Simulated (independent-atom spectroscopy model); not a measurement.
**Angle-resolved photoemission from 26 nm Co on Si**

Simulated: angle-resolved photoelectron peak ratio of a uniform film on a substrate, with effective attenuation lengths from TPP-2M inelastic mean free paths (nominal band gaps) corrected for elastic scattering by the single-scattering albedo, Dirac-Hartree-Slater cross sections, magic-angle geometry in the dipole approximation. Angles are from the surface normal. Film Co (8.8 g/cm³) on Si (2.33 g/cm³), photon energy 9251.7 eV, peaks Co 1s (film) and Si 1s (substrate).

Attenuation lengths: 1.77 nm for the film peak in the film, 7.14 nm for the substrate peak in the film and 12.1 nm in the substrate.

The ratio is R = R∞·[1 − exp(−d/(L_f cos θ))]/exp(−d/(L_s cos θ)), with L_f and L_s the first two lengths and R∞ = 2.819 the ratio of the bulk signals, which holds the third.

| emission angle (°) | film/substrate ratio |
| --- | --- |
| 0 | 107 |
| 10 | 114 |
| 20 | 136 |
| 30 | 189 |
